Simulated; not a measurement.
SiGe₃:
```cif
data_Ge3Si
_chemical_formula_sum 'Si1 Ge3'
_space_group_name_H-M_alt 'P-4m2'
_space_group_IT_number 115
_space_group_name_Hall 'P -4 -2'
_cell_length_a 3.96655
_cell_length_b 3.96655
_cell_length_c 5.59420
_cell_angle_alpha 90.000
_cell_angle_beta 90.000
_cell_angle_gamma 90.000
loop_
_atom_site_label
_atom_site_type_symbol
_atom_site_symmetry_multiplicity
_atom_site_Wyckoff_symbol
_atom_site_fract_x
_atom_site_fract_y
_atom_site_fract_z
_atom_site_occupancy
Si1 Si 1 a 0.00000 0.00000 0.00000 1
Ge1 Ge 2 g 0.50000 0.00000 0.24409 1
Ge2 Ge 1 c 0.50000 0.50000 0.50000 1
```

Relaxed with PBEsol.

Q: Give the optical modes at the zone centre with their infrared activity from DFPT, the unnamed program at the PBEsol level (PAW).

A: Transverse frequencies, without the LO–TO term; a row sums one degenerate level.

```
ω (cm⁻¹)  degeneracy  IR ((D/Å)²/amu)     activity  symmetry
--------  ----------  ---------------  -----------  --------
82                 2             0.02           IR         E
234                1             0.00  IR-inactive        A1
266                1             0.04           IR        B2
277                2             0.00  IR-inactive         E
389                2             0.02           IR         E
392                1             0.00  IR-inactive        B2
```

The start of the workflow was typed in or built on a structure type; neither database checked (COD, Materials Project) lists it. Whether it is the stable phase at ambient conditions was not checked. The cell was relaxed with PBEsol under the symmetry of its start; of distortions, only those at the zone centre were tested.

Potentials: the earlier of the program's two PAW sets. The files were generated under PBE; for other functionals the program regenerates the frozen cores, and for LDA and PBEsol the local potential too.
